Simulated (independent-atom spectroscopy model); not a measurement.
## Nd₂C₃: neutron scattering length density

Material: Nd₂C₃, density 6.759 g/cm³ (from a DFT-relaxed cell). Calculated from tabulated bound coherent scattering lengths (real part) and cross sections, with absorption scaled as 1/v; nuclear scattering only.

Wavelength 4 Å.

- Scattering length density: 4.43 × 10⁻⁶ Å⁻²
- Critical q: 0.0149 Å⁻¹
- Absorption coefficient: 2.82 cm⁻¹
- Incoherent coefficient: 0.231 cm⁻¹
- N × coherent cross section (no crystal structure): 0.395 cm⁻¹
- 1/e length, absorption and incoherent: 3.28 mm
- X-ray scattering length density at Cu Kα (rₑNΣf₁, Henke): 46.5 × 10⁻⁶ Å⁻²
